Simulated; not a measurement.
## From formation energies to a reaction energy: Al3Bi2O

The calculation used DFT PBE, scalar-relativistic, plane waves, PAW. All cells share a 420 eV cutoff and Γ-centred k meshes spaced about 0.3 Å⁻¹ or finer (0.25 for metals, 2π included). No spin polarisation.

Energies over the elements count from the elements' standard structures at the same level (O₂ as a molecule), with no fitted energy shifts.

These are static total energies at zero pressure. These runs have no spin–orbit coupling, which can matter for Bi.

A trial structure of Al3Bi2O (reached from: random cell; relaxed: space group Amm2 (No. 38), a = 10.277 Å, b = 3.245 Å, c = 8.591 Å) has a formation energy of -0.513 eV/atom. At its composition the lowest mixture among the elements and 13 reference phases computed alike (known compounds that weren't computed, and may change it: AlO) consists of these:

| phase | source | ΔE_f (eV/atom) |
| --- | --- | --- |
| Al (solid) | element | 0.000 |
| Bi (solid) | element | -0.002 |
| Al2O3 (R-3c) | Materials Project | -2.978 |

The lowest database cell of Bi (-0.002) lies slightly below the reference, hence the non-zero entry.

**Question.** Write the balanced decomposition and find its energy per atom, per formula unit and per mole of formula units.

**Answer.** Balancing Al, Bi and O gives 3 Al3Bi2O → 7 Al + 6 Bi + Al2O3. The left side holds 18 atoms, and the products take 7/18 (Al), 6/18 (Bi) and 5/18 (Al2O3) of them. The mixture therefore lies at 7/18 × (0.000) + 6/18 × (-0.002) + 5/18 × (-2.978) = -0.828 eV/atom. The reaction energy is -0.828 − (-0.513) = -0.315 eV/atom. Times 6 atoms that is -1.890 eV per Al3Bi2O, and times 96.485 it is -182 kJ per mole of Al3Bi2O. Decomposition is downhill, so the trial structure is unstable against this mixture.
